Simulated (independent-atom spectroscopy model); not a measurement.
Model calculation of the specular X-ray reflectivity by Parratt recursion with Névot-Croce roughness and Henke factors; no beam divergence or background; θ is the grazing angle of incidence, not 2θ. Photon energy 8047.8 eV (λ = 1.5406 Å).

Q: A film of Ag lies on Si (density 2.33 g/cm³, roughness 0.75 nm). What thickness, density and surface roughness give this curve?

| θ (°) | log₁₀ R |
| --- | --- |
| 0.1 | -0.02 |
| 0.15 | -0.03 |
| 0.2 | -0.05 |
| 0.25 | -0.09 |
| 0.3 | -0.15 |
| 0.35 | -0.23 |
| 0.4 | -0.35 |
| 0.45 | -0.52 |
| 0.5 | -0.74 |
| 0.55 | -1.04 |
| 0.6 | -1.42 |
| 0.65 | -1.94 |
| 0.7 | -2.66 |
| 0.75 | -3.10 |
| 0.8 | -2.70 |
| 0.85 | -2.49 |
| 0.9 | -2.44 |
| 0.95 | -2.48 |
| 1 | -2.59 |
| 1.05 | -2.77 |
| 1.1 | -3.02 |
| 1.15 | -3.36 |
| 1.2 | -3.82 |
| 1.25 | -4.43 |
| 1.3 | -4.56 |
| 1.35 | -4.21 |
| 1.4 | -4.02 |
| 1.45 | -3.95 |
| 1.5 | -3.96 |
| 1.55 | -4.05 |
| 1.6 | -4.19 |
| 1.65 | -4.40 |
| 1.7 | -4.68 |
| 1.75 | -5.06 |
| 1.8 | -5.55 |
| 1.85 | -5.97 |
| 1.9 | -5.84 |
| 1.95 | -5.61 |
| 2 | -5.50 |
| 2.05 | -5.48 |

A: The curve was made with thickness 7.35 nm, density 9.63 g/cm³ and roughness 0.71 nm. In a fit the fringe spacing fixes the thickness, the fringe contrast, and the critical angle where the film's is the higher one, the density, and the decay at high angle the roughness. Three successive clear minima on this grid, from 0.75° to 1.85°, give λ/(2Δsin θ) ≈ 8.0 nm without a refraction correction.
